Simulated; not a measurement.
TiB₂ in space group P6/mmm (No. 191; Ti on 1a, B on 2d) at seven volumes, plane-wave PAW r²SCAN, shape and atoms relaxed at each. One row is withheld.

```
V (Å³/atom)  P (GPa)
-----------  -------
7.749              ?
8.005          17.97
8.260           8.32
8.515          -0.01
8.771          -7.19
9.026         -13.40
9.282         -18.76
```

**Question.** Fit the shown pressures and predict the withheld one.

**Answer.** Third-order Birch–Murnaghan: P = (3/2)B₀(x^(7/2) − x^(5/2))[1 + (3/4)(B′ − 4)(x − 1)] with x = (V₀/V)^(2/3). Least squares on the six rows gives V₀ = 8.515 Å³/atom, B₀ = 257.7 GPa, B′ = 3.93. At V = 7.749, x = 1.0649 and P = 29.24 GPa. The run itself gave 29.17 GPa.

Symmetry was held in the r²SCAN relaxation. The run is not spin-polarised.

Potentials: the earlier of the program's two PAW sets. The files were generated under PBE; for other functionals the program regenerates the frozen cores, and for LDA and PBEsol the local potential too.
